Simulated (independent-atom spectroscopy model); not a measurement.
X-ray reflectivity of Zr / Sn / TiN / MgO

Calculated: specular X-ray reflectivity by Parratt recursion with Névot-Croce roughness and Henke factors; no beam divergence or background; θ is the grazing angle of incidence, not 2θ. Photon energy 8047.8 eV; layers from the top.

| layer | density (g/cm³) | thickness (nm) | roughness of its top (nm) |
| --- | --- | --- | --- |
| Zr | 6.42 | 52.8 | 0.46 |
| Sn | 7.12 | 2.74 | 0.45 |
| TiN | 4.99 | 16.2 | 0.17 |
| MgO | 3.58 | substrate | 0.41 |

```tsv
θ (°)	log₁₀ R
0.06	-0.01
0.07	-0.01
0.08	-0.01
0.09	-0.01
0.1	-0.02
0.11	-0.02
0.12	-0.02
0.13	-0.02
0.14	-0.02
0.15	-0.02
0.16	-0.03
0.17	-0.03
0.18	-0.03
0.19	-0.03
0.2	-0.04
0.21	-0.04
0.22	-0.04
0.23	-0.05
0.24	-0.05
0.25	-0.05
0.26	-0.06
0.27	-0.06
0.28	-0.07
0.29	-0.08
0.3	-0.09
0.31	-0.10
0.32	-0.13
0.33	-0.16
0.34	-0.24
0.35	-0.41
0.36	-0.54
0.37	-0.69
0.38	-0.88
0.39	-0.88
0.4	-0.90
0.41	-1.13
0.42	-1.32
0.43	-1.18
0.44	-1.14
0.45	-1.31
```

The reflectivity stays below one half from 0.35° on. Away from its ends the grid shows 1 minimum deeper than 0.02 in log₁₀ R, and log₁₀ R is -1.3 at 0.45°.
